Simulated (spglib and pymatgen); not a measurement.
Here is the system:

```yaml
crystal:
  lattice:
    - [3.28024, 1.89384, 5.96551]
    - [-3.28024, 1.89384, 5.96551]
    - [0.00000, -3.78769, 5.96551]
  atoms:
    - { symbol: W, position: [0.00000, 0.00000, 0.00000] }
    - { symbol: Br, position: [0.38326, 0.77037, 0.08440] }
    - { symbol: Br, position: [0.61674, 0.22963, 0.91560] }
    - { symbol: Br, position: [0.77037, 0.08440, 0.38326] }
    - { symbol: Br, position: [0.22963, 0.91560, 0.61674] }
    - { symbol: Br, position: [0.08440, 0.38326, 0.77037] }
    - { symbol: Br, position: [0.91560, 0.61674, 0.22963] }
```

Reduce this cell to its standard setting and name the space group.

Trigonal, point group -3, Pearson symbol hR7; the primitive cell holds 7 atoms. Sites, in one of the equivalent choices of origin:

Space group R-3, hexagonal axes (No. 148); a = b = 6.560 Å, c = 17.897 Å, α = β = 90.00°, γ = 120.00°

```json
[
 {"atom": "W", "site": "3a", "symmetry": "-3.", "x": "0.0000", "y": "0.0000", "z": "0.0000"},
 {"atom": "Br", "site": "18f", "symmetry": "1", "x": "0.3628", "y": "0.0244", "z": "0.2540"}
]
```

Structure: Materials Project mp-28483, relaxed with DFT. By spglib and pymatgen, symprec 0.01 Å.
